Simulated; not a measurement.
Ti (bcc (W type), Im-3m) is relaxed with LDA (plane waves, PAW). What lattice parameters of the conventional cell result?

a = 3.165 Å.

This is a known high-temperature phase of the composition, computed here at zero pressure and temperature. The LDA relaxation kept the symmetry of its start. At this level the phase is mechanically unstable. No spin polarisation was allowed.

Potentials: the earlier of the program's two PAW sets. The files were generated under PBE; for other functionals the program regenerates the frozen cores, and for LDA and PBEsol the local potential too.
